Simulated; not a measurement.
A plane-wave DFT run (scalar-relativistic PAW potentials unless the input names others): input and command.

```yaml
crystal:
  lattice:
    - [4.9721469186, 0.0, 0.0]
    - [0.0, 4.9721469186, 0.0]
    - [0.0, 0.0, 26.0316776064]
  atoms:
    - { symbol: Rb, position: [0.5, 0.5, 0.3265252485] }
    - { symbol: Rb, position: [0.0, 0.0, 0.4615852649] }
    - { symbol: Rb, position: [0.5, 0.5, 0.5966452812] }
    - { symbol: K, position: [1.0, 1.0, 0.7065717342] }
basis:
  ecutwfc: 420
kpoints:
  mp_grid: { grid: [6, 6, 1] }
hamiltonian:
  xc: pbesol
scf:
  occupations: { method: methfessel_paxton, width: 2.0 }
  max_iter: 60
output:
  forces: true
  eigenvalues: true
  stress: true
efield:
  axis: 3
  dipole_correction: true
  ramp_width: 0.04
```

```bash
dft run input.yaml --threads 1 --pin off --max-ram 3072MiB --backend cpu --events-out ev --progress --plain --runs-dir out
```

Abridged log:
```
band count auto-derived: 56 (N_el = 36.0; filled up to band 18; 22 by the electrons, moments and atoms)
Pseudopotentials: kind: paw
Pseudopotential: Rb, paw, valence charge 9, recommended cutoff 420 eV (normal)
Pseudopotential: K, paw, valence charge 9, recommended cutoff 420 eV (normal)
Functional definition: PBEsol
Crystal: 4 atoms, lattice volume = 643.562 Å³
Basis set: ecut = 420 eV, 12603 PW (Γ), exchange–correlation on 72×72×360 points (8 copies of the dense FFT grid, shifted against one another)
Bands: 56, of which v1, the nominal top of the filled ones, is band 18 counted from 1 (17 counted from 0)
Symmetry: 8 space group operations
Space group: P4mm (ITA 99), of the structure as read, at distance tolerance 8.6e-5 Å
k-points: 10 of 36
Initial density: superposition of atomic densities (neutral atoms: chi_scale 0, normalization atom), corrected by the library's trained network
Initial wavefunctions: pseudopotential atomic-orbital guess
Functional: x = pbesol(κ = 0.804, μ = 0.12345679), c = pbesol(β = 0.046)
SCF iter   1: F=—  HF=-11166.413910 eV  |F-HF|=—  |Δ(HF+E_count)|=         —  Δρ=9.70e-4  dr2=1.91e-1  ethr=1.77e-3  p=-0.043 e·Å  D=-1.22e-2 V/Å  ΔV_dip=0.32 eV  dr2_dipole=1.03e-1  V_vac-E_F(+/−)=2.49/2.18 eV  ⟨swp⟩=10.9  Hψ=3661  notcnv=0
efield: sawtooth ramp at fractional position 0.9965 (placed from the atoms, in the widest stretch of the axis that holds none; the zero of the levels goes with the place), width 0.0400; the density the first Hamiltonian is built on has a dipole p = -0.043 e·Å; the dipole correction subtracts the counter field D = -1.22e-2 V/Å, which shifts the + side's vacuum level by +0.32 eV against the − side's; the planar-averaged density in the ramp window peaks in size at 1.1e-5 e/Å³
SCF iter   2: F=—  HF=-11166.432335 eV  |F-HF|=—  |Δ(HF+E_count)|=   1.84e-2  S|Δr|=    0.00e0  Δρ=7.15e-4  dr2=1.27e-1  ethr=5.31e-4  p=0.057 e·Å  D=1.61e-2 V/Å  ΔV_dip=-0.42 eV  dr2_dipole=1.50e-2  V_vac-E_F(+/−)=0.90/1.30 eV  ⟨swp⟩=2.2  Hψ=927  notcnv=0
SCF iter   3: F=—  HF=-11166.416837 eV  |F-HF|=—  |Δ(HF+E_count)|=   1.55e-2  S|Δr|=    0.00e0  Δρ=2.58e-4  dr2=4.66e-3  ethr=3.53e-4  p=0.008 e·Å  D=2.37e-3 V/Å  ΔV_dip=-0.06 eV  dr2_dipole=2.95e-3  V_vac-E_F(+/−)=1.54/1.59 eV  ⟨swp⟩=1.9  Hψ=679  notcnv=0
SCF iter   4: F=—  HF=-11166.417184 eV  |F-HF|=—  |Δ(HF+E_count)|=   3.48e-4  S|Δr|=    0.00e0  Δρ=2.99e-4  dr2=9.97e-4  ethr=1.29e-5  p=0.020 e·Å  D=5.62e-3 V/Å  ΔV_dip=-0.15 eV  dr2_dipole=4.91e-4  V_vac-E_F(+/−)=1.46/1.59 eV  ⟨swp⟩=2.3  Hψ=1080  notcnv=0
SCF iter   5: F=—  HF=-11166.416972 eV  |F-HF|=—  |Δ(HF+E_count)|=   2.12e-4  S|Δr|=    0.00e0  Δρ=4.51e-5  dr2=1.40e-4  ethr=2.77e-6  p=0.018 e·Å  D=5.14e-3 V/Å  ΔV_dip=-0.13 eV  dr2_dipole=1.78e-4  V_vac-E_F(+/−)=1.45/1.57 eV  ⟨swp⟩=2.0  Hψ=781  notcnv=0
SCF iter   6: F=—  HF=-11166.416965 eV  |F-HF|=—  |Δ(HF+E_count)|=   6.93e-6  S|Δr|=    0.00e0  Δρ=2.77e-5  dr2=1.88e-5  ethr=3.90e-7  p=0.015 e·Å  D=4.32e-3 V/Å  ΔV_dip=-0.11 eV  dr2_dipole=5.23e-6  V_vac-E_F(+/−)=1.46/1.56 eV  ⟨swp⟩=3.5  Hψ=851  notcnv=0
SCF iter   7: F=—  HF=-11166.417004 eV  |F-HF|=—  |Δ(HF+E_count)|=   3.90e-5  S|Δr|=    0.00e0  Δρ=5.09e-6  dr2=9.88e-7  ethr=5.23e-8  p=0.014 e·Å  D=3.96e-3 V/Å  ΔV_dip=-0.10 eV  dr2_dipole=2.52e-7  V_vac-E_F(+/−)=1.47/1.56 eV  ⟨swp⟩=3.0  Hψ=1078  notcnv=0
SCF iter   8: F=—  HF=-11166.417004 eV  |F-HF|=—  |Δ(HF+E_count)|=   4.00e-7  S|Δr|=    0.00e0  Δρ=3.55e-6  dr2=5.86e-7  ethr=2.74e-9  p=0.014 e·Å  D=3.91e-3 V/Å  ΔV_dip=-0.10 eV  dr2_dipole=8.81e-8  V_vac-E_F(+/−)=1.47/1.56 eV  ⟨swp⟩=4.5  Hψ=1269  notcnv=0
SCF iter   9: F=-11166.417004 eV  HF=-11166.417004 eV  |F-HF|=4.12e-8  |Δ(HF+E_count)|=   3.91e-8  S|Δr|=    0.00e0  Δρ=8.65e-7  dr2=7.66e-8  ethr=2.78e-10  p=0.014 e·Å  D=3.89e-3 V/Å  ΔV_dip=-0.10 eV  dr2_dipole=2.33e-9  V_vac-E_F(+/−)=1.47/1.55 eV  ⟨swp⟩=12.7  Hψ=2788  notcnv=0
SCF 1 converged in 9 iterations: F = -11166.417004 eV  dr2 = 7.66e-8
SCF converged after 9 iterations
Stability not checked: this state was not tested for a lower state beside it, because cold or Methfessel-Paxton smearing, or corrected tetrahedra, fill the levels in a way that the test cannot read (fill_not_monotonic; see scf.lower_state_search)
Free energy (F): -11166.417004 eV
Harris-Foulkes:  -11166.417004 eV  (|F-HF|=4.12e-8)
Internal energy: -11167.086331 eV  (E = F + TS)
E sigma→0 (E₀):  -11166.584336 eV
Entropy (-TS):   0.669328 eV (167.332 meV/atom)
Fermi energy:    0.172647 eV
Dipole field:    D = 0.003926 V/Å  (p = 0.013964 e·Å, saw-weighted, corrected)
Work function:   Φ+ = 1.4649 eV (in doubt: plateau slope 1.3e-1 eV/Å)   Φ− = 1.5538 eV (in doubt: plateau slope 1.1e-1 eV/Å)
Levels:          The Fermi level and band energies are counted from a zero that moves with the ramp; work functions are not
Vacuum region:   at the solve's end the planar-averaged density reaches -4.59e-4 e/Å³ inside the ramp window [0.9581, 0.0750] (bound 1e-5 e/Å³)
--- Forces (eV/Å), atoms counted from 1 ---
  atom   1  Rb     0.00000000     0.00000000    -0.00816805
  atom   2  Rb     0.00000000     0.00000000     0.00660743
  atom   3  Rb     0.00000000     0.00000000    -0.10271367
  atom   4  K      0.00000000     0.00000000     0.10536096
--- Stress (GPa, compression-positive) ---
       -0.079790       0.000000       0.000000
        0.000000      -0.079790       0.000000
        0.000000       0.000000       0.007723
  P = ⅓ Tr σ = -0.0506 GPa (-0.506 kbar)
```

Task: What should be changed?

Result: The fault is a smearing of electronvolts (scf.occupations: {"method": "gaussian", "width": 0.1} → {"method": "methfessel_paxton", "width": 2.0}, the first being the value of the sound run). Setting it back cures it. The log, from which this was withheld above, says: «WARN: efield: at this solve's end the planar-averaged density reaches -4.59e-4 e/Å³ inside the ramp window [0.9581, 0.0750] (bound 1e-5 e/Å³); the window's nearer edge stands 6.55 Å from this solve's nearest atom along the axis. Its work functions, free energy, forces, stress, dipole, levels and responses can be off …» The run converged all the same, with an energy at zero smearing 7.53 meV/atom above the reference's, pressure -0.05 GPa (averaged over a cell that holds vacuum), largest force 0.105 eV/Å, no gap on the mesh, so convergence alone doesn't show that an input is right. A reference run from the same start on usual settings converged with pressure 0.00 GPa (averaged over a cell that holds vacuum), largest force 0.108 eV/Å, no gap on the mesh.

Cost: 3 timed runs behind this took 4.9 to 31 s of wall time each, on one thread (processor not recorded). Of these: PBEsol cell relaxation, 4.9 s; PBEsol single point (4 atoms), 11 s. This isn't a like-for-like benchmark. The program was a development build.
